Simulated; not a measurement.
Task: CaHCl in space group P4/nmm (No. 129; Ca on 2c, H on 2a, Cl on 2c) is relaxed with the unnamed program at the r²SCAN level (PAW). What lattice parameters of the conventional cell result?

Result: a = 3.806 Å, c = 6.913 Å.

Task: Give the free coordinates with the occupied sites.

Result: In one choice of origin and axes:

```
atom  site  symmetry       x       y       z
----  ----  --------  ------  ------  ------
Ca      2c       4mm  0.5000  0.0000  0.1914
H       2a      -4m2  0.0000  0.0000  0.0000
Cl      2c       4mm  0.0000  0.5000  0.3468
```

Task: Is it a metal or does it have a gap at this level?

Result: A gap of 4.25 eV, direct.

The workflow started from a Materials Project entry (that database holds measured and hypothetical structures alike); the Crystallography Open Database files this formula in space group No. 129, but the cells were not matched. Whether it is the stable phase at ambient conditions was not checked. The r²SCAN relaxation kept the symmetry of its start; whether a distortion lowers the energy is not shown.

Potentials: the later of the program's two PAW sets.
